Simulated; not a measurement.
A run. Input:

Input:
```yaml
crystal:
  lattice:
    - [2.8260271103, 1.6316075129, 10.3755681028]
    - [-2.8260271103, 1.6316075129, 10.3755681028]
    - [0.0, -3.2632150257, 10.3755681028]
  atoms:
    - { symbol: Zr, position: [0.6224996441, 0.963341086, 0.2912757868] }
    - { symbol: Zr, position: [0.3775003559, 0.036658914, 0.7087242132] }
    - { symbol: Zr, position: [0.2912757868, 0.6224996441, 0.963341086] }
    - { symbol: Zr, position: [0.7087242132, 0.3775003559, 0.036658914] }
    - { symbol: Zr, position: [0.963341086, 0.2912757868, 0.6224996441] }
    - { symbol: Zr, position: [0.036658914, 0.7087242132, 0.3775003559] }
    - { symbol: Zr, position: [0.1237257766, 0.4680851023, 0.7842679514] }
    - { symbol: Zr, position: [0.8762742234, 0.5319148977, 0.2157320486] }
    - { symbol: Zr, position: [0.7842679514, 0.1237257766, 0.4680851023] }
    - { symbol: Zr, position: [0.2157320485, 0.8762742234, 0.5319148977] }
    - { symbol: Zr, position: [0.4680851023, 0.7842679514, 0.1237257766] }
    - { symbol: Zr, position: [0.5319148977, 0.2157320485, 0.8762742234] }
    - { symbol: O, position: [0.5, 0.5, 0.5] }
    - { symbol: O, position: [0.2499952095, 0.2499952095, 0.2499952095] }
    - { symbol: O, position: [0.7500047905, 0.7500047905, 0.7500047905] }
kpoints:
  mp_grid: { grid: [9, 9, 9] }
  band_path:
    path:
      - [[0.0, 0.0, 0.0], [0.5, 0.5, 0.5], [0.8168472928, 0.1831527072, 0.5]]  # Γ-T-H_2
      - [[0.5, -0.1831527072, 0.1831527072], [0.5, 0.0, 0.0], [0.0, 0.0, 0.0], [0.3415763536, -0.3415763536, 0.0]]  # H_0-L-Γ-S_0
      - [[0.6584236464, 0.0, 0.3415763536], [0.5, 0.0, 0.5], [0.0, 0.0, 0.0]]  # S_2-F-Γ
    npoints: 9
hamiltonian:
  xc: r2scan
  pseudopotentials: { paw: { folder: ./paw }, kind: paw }
scf:
  n_extra_bands: 30
  convergence: { dr2_threshold: 0.0000000001 }
  occupations: { method: gaussian, width: 0.05 }
checkpoint: { write: metal.run }
output:
  forces: true
  stress: true
  eigenvalues: true
  cutoff_correction: 700 eV
  dos:
    e_range: [-15.0, 12.0]
    de: 0.05
    nscf_kmesh: { grid: [13, 13, 13] }
    projected: { site_lists: { cell: [O, Zr] } }
```

Output (shortened):

```
basis.fft_grid_basis auto: the FFT boxes are laid along the combinations [[1, 0, -1], [0, 1, -1], [0, 0, 1]] of the cell's own vectors, 5.652, 5.652 and 10.877 …
Pseudopotential: Zr, paw, valence charge 12
Pseudopotential: O, paw, valence charge 6
Functional definition: r2SCAN
Crystal: 15 atoms, lattice volume = 287.048 Å³
Basis set: ecut = 500 eV, 7327 PW (Γ), FFT grids on a1−a3, a2−a3, a3, exchange–correlation on 180×180×320 points (64 copies of the dense FFT grid, shifted against one another)
Bands: 111, of which v1, the nominal top of the filled ones, is band 81 counted from 1 (80 counted from 0)
Symmetry: 6 space group operations
Space group: R-3 (ITA 148), of the structure as read, at distance tolerance 6.6e-5 Å
k-points: 125 of 729
SCF iter   1: F=—  HF=-52081.352971 eV  |F-HF|=—  |Δ(HF+E_count)|=         —  Δρ=1.56e-1  dr2=4.13e2  dr2_τ=2.97e0  ethr=3.10e-3  ⟨swp⟩=5.8  Hψ=45832  notcnv=0  defer=1183
preconditioner: auto → Kerker (q_TF=auto, 2.480 Å⁻¹)
SCF iter   2: F=—  HF=-52055.695217 eV  |F-HF|=—  |Δ(HF+E_count)|=    2.57e1  Δρ=4.87e-2  dr2=1.48e1  dr2_τ=3.36e0  ethr=3.10e-3  ⟨swp⟩=3.9  Hψ=31320  notcnv=0  defer=2490
SCF iter   3: F=—  HF=-52057.779046 eV  |F-HF|=—  |Δ(HF+E_count)|=    2.08e0  Δρ=2.48e-2  dr2=8.37e0  dr2_τ=8.80e-2  ethr=3.10e-3  ⟨swp⟩=2.0  Hψ=21164  notcnv=0  defer=2717
SCF iter   4: F=—  HF=-52057.017292 eV  |F-HF|=—  |Δ(HF+E_count)|=   7.62e-1  Δρ=6.40e-3  dr2=3.60e-1  dr2_τ=2.87e-2  ethr=3.10e-3  ⟨swp⟩=2.2  Hψ=19453  notcnv=0  defer=2673
SCF iter   5: F=—  HF=-52057.000175 eV  |F-HF|=—  |Δ(HF+E_count)|=   1.71e-2  Δρ=2.38e-3  dr2=2.17e-2  dr2_τ=1.96e-3  ethr=2.22e-4  ⟨swp⟩=2.3  Hψ=16068  notcnv=0  defer=2673
SCF iter   6: F=—  HF=-52057.004544 eV  |F-HF|=—  |Δ(HF+E_count)|=   4.37e-3  Δρ=1.19e-3  dr2=2.88e-3  dr2_τ=4.06e-4  ethr=1.34e-5  ⟨swp⟩=2.0  Hψ=17037  notcnv=0  defer=2673
SCF iter   7: F=—  HF=-52057.004643 eV  |F-HF|=—  |Δ(HF+E_count)|=   9.91e-5  Δρ=4.13e-4  dr2=8.03e-4  dr2_τ=4.80e-5  ethr=1.78e-6  ⟨swp⟩=2.1  Hψ=16907  notcnv=0  defer=2656
SCF iter   8: F=—  HF=-52057.004614 eV  |F-HF|=—  |Δ(HF+E_count)|=   2.90e-5  Δρ=8.69e-5  dr2=1.45e-4  dr2_τ=2.95e-6  ethr=4.96e-7  ⟨swp⟩=2.0  Hψ=12764  notcnv=0  defer=2656
SCF iter  13: F=-52057.004766 eV  HF=-52057.004766 eV  |F-HF|=7.28e-12  |Δ(HF+E_count)|=  1.67e-10  Δρ=1.16e-7  dr2=6.25e-11  dr2_τ=5.38e-12  ethr=1.00e-12  ⟨swp⟩=12.6  Hψ=83311  notcnv=0
SCF 1 converged in 13 iterations: F = -52057.004766 eV  dr2 = 6.25e-11
NSCF: frozen V_eff on 66 k-points
NSCF: frozen V_eff on 371 k-points
concurrent solve slots capped 4 → 3: at 4 slots the entry's largest phase would hold 8.19 GiB against the 8.18 GiB of host memory that it is priced against …
SCF converged after 13 iterations
Free energy (F): -52057.004766 eV
Harris-Foulkes:  -52057.004766 eV  (|F-HF|=7.28e-12)
Internal energy: -52056.999395 eV  (E = F + TS)
E sigma→0 (E₀):  -52057.002081 eV
Entropy (-TS):   -0.005371 eV (-0.358 meV/atom)
Estimated correction to a cutoff of 700 eV: -0.049730 eV
Fermi energy:    14.506907 eV
--- Per-component energies (eV) ---
  E_band       = -1203.736849
  E_kinetic    = 4299.039758
  E_local      = -8317.563793  (includes V_loc(G=0)·N_el)
  E_nonlocal   = 1049.568556
  E_hartree    = 2808.714147
  E_xc         = -1997.535383
  E_vxc        = -2728.361544  (∫ρ·V_xc dr)
  E_paw        = -36269.695083  (= ΣΔE_a)
  E_vpaw       = -1285.645371  (= ΣTr[D̂ρ^β])
  E_aug_tail   = 0.000667  (compensation charges beyond the density's cutoff)
  E_vtau       = 161.796838  (kinetic-family band-sum trace: ∫τ·v_τ [+ j·A + Jᵃ·Aᵃ] dr)
  E_ewald      = -13627.455540
  E_core_change = -2.072725  (= ΣΔE_core)
  E_smearing   = -0.005371  (= −TS)
  E_closure    =  0.000000  (closes the sum)
  Σ components = -52057.004766   (vs F -52057.004766, Δ=0.00e0)
  [band-id]    e_kinetic+e_local+e_nonlocal+2·e_hartree+e_vxc+e_vpaw+e_augmentation_tail+e_vtau = -1203.736594   (vs E_band -1203.736849, Δ=2.54e-4)
--- Forces (eV/Å), atoms counted from 1 ---
  atom   1  Zr    -0.00011634     0.00014440     0.00012808
  atom   2  Zr     0.00011634    -0.00014440    -0.00012808
  atom   3  Zr    -0.00006689    -0.00017295     0.00012808
  atom   4  Zr     0.00006689     0.00017295    -0.00012808
  atom   5  Zr     0.00018322     0.00002855     0.00012808
  atom   6  Zr    -0.00018322    -0.00002855    -0.00012808
  atom   7  Zr    -0.00015489     0.00008029     0.00037439
  atom   8  Zr     0.00015489    -0.00008029    -0.00037439
  atom   9  Zr     0.00000791    -0.00017428     0.00037439
  atom  10  Zr    -0.00000791     0.00017428    -0.00037439
  atom  11  Zr     0.00014698     0.00009399     0.00037439
  atom  12  Zr    -0.00014698    -0.00009399    -0.00037439
  atom  13  O      0.00000000     0.00000000     0.00000000
  atom  14  O      0.00000000     0.00000000    -0.00005801
  atom  15  O      0.00000000     0.00000000     0.00005801
  max |Σ_I F_I| component: 2.59e-18 eV/Å
--- Stress (GPa, compression-positive) ---
       -0.001029       0.000000       0.000000
        0.000000      -0.001029       0.000000
        0.000000       0.000000      -0.002859
  P = ⅓ Tr σ = -0.0016 GPa (-0.016 kbar)
--- Band table (eV; the first three rows and the last of 125) ---
  k-point 0: bands = ["-36.2463", "-36.1629", "-36.1065", "-36.0993", "-36.0993", "-36.0949", "-36.0949", "-36.0219", "-35.9813", "-35.9813", "-35.9800", "-35.9800", "-14.4915", "-14.1088", "-13.8911", "-13.8911", "-13.8888", "-13.7317", "-13.7317", …
  k-point 1: bands = ["-36.2419", "-36.1602", "-36.1056", "-36.1041", "-36.1025", "-36.0935", "-36.0928", "-36.0198", "-35.9883", "-35.9871", "-35.9767", "-35.9763", "-14.4828", "-14.1194", "-13.9638", "-13.9094", "-13.8232", "-13.7589", "-13.7447", …
  k-point 2: bands = ["-36.2290", "-36.1527", "-36.1186", "-36.1114", "-36.0950", "-36.0924", "-36.0915", "-36.0141", "-35.9998", "-35.9939", "-35.9760", "-35.9750", "-14.4565", "-14.1435", "-14.0337", "-13.9221", "-13.7987", "-13.7882", "-13.7764", …
  k-point 124: bands = ["-36.2384", "-36.1714", "-36.1056", "-36.1041", "-36.0935", "-36.0930", "-36.0909", "-36.0235", "-35.9883", "-35.9871", "-35.9767", "-35.9763", "-14.4561", "-14.1767", "-13.9536", "-13.8972", "-13.8120", "-13.7978", "-13.7549", …
```

Cost: roughly 30 core-minutes on shared cores.

The first step of the workflow began from a Materials Project structure, measured or hypothetical; the Crystallography Open Database copy checked does not list it. Its standing as an ambient phase is unchecked. The r²SCAN relaxation kept the symmetry of its start; whether a distortion lowers the energy is not shown. The run is not spin-polarised. Scalar-relativistic: spin–orbit coupling is off unless named, which matters more the heavier the elements.

Potentials: the earlier of the program's two PAW sets. The files were generated under PBE; for other functionals the program regenerates the frozen cores, and for LDA and PBEsol the local potential too.

The program is a plane-wave DFT code.
